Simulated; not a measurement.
Relaxed-ion elastic tensor of SiRu (CsCl type, Pm-3m) in GPa (Voigt order), the unnamed program at the r²SCAN level (PAW); density 8.67 g/cm³, 12.37 Å³ per atom.

```
 548   147   147   0.0   0.0   0.0
 147   548   147   0.0   0.0   0.0
 147   147   548   0.0   0.0   0.0
 0.0   0.0   0.0  84.0   0.0   0.0
 0.0   0.0   0.0   0.0  84.0   0.0
 0.0   0.0   0.0   0.0   0.0  84.0
```

Problem. Is the crystal mechanically stable?

Solution. Yes: the smallest eigenvalue of C is 84.0 GPa.

Problem. Work out the Voigt, Reuss and Hill averages.

Solution. K_V = 280, K_R = 280, K_H = 280; G_V = 131, G_R = 109, G_H = 120 GPa.

Problem. Give Young's modulus, Poisson's ratio, Pugh's ratio and the universal anisotropy index.

Solution. E = 9KG/(3K + G) = 315 GPa; ν = 0.31; K/G = 2.34 (ductile by the Pugh limit of 1.75); A_U = 5G_V/G_R + K_V/K_R − 6 = 0.97.

Problem. Estimate the sound speeds and the Debye temperature.

Solution. v_l = √((K + 4G/3)/ρ) = 7130 m/s, v_t = √(G/ρ) = 3720 m/s, mean 4160 m/s; Θ = (h/k)(3n/4πV)^(1/3) v_m = 536 K.

Problem. Give the Zener ratio and Young's modulus along [100], [110] and [111].

Solution. A = 2C44/(C11 − C12) = 0.42; 1/E = S11 − 2(S11 − S12 − S44/2)Γ with Γ = 0, 1/4, 1/3 gives 486, 264, 229 GPa.

Problem. Solve the Christoffel equation for the three sound speeds along [100], [110], [111].

Solution. Eigenvalues of C_ijkl n_j n_l equal ρv². In km/s, slowest first: [100] 3.11, 3.11, 7.95; [110] 3.11, 4.81, 7.05; [111] 4.32, 4.32, 6.73.

The first step of the workflow began from a Materials Project structure, measured or hypothetical; the Crystallography Open Database copy checked does not list it. Its standing as an ambient phase is unchecked. The cell was relaxed with r²SCAN under the symmetry of its start; of distortions, only those at the zone centre were tested. No spin polarisation was allowed. As this level gives no gap, shear constants depend on the k-mesh and smearing (Fermi–Dirac, 0.1 eV here).

Potentials: the earlier of the program's two PAW sets.
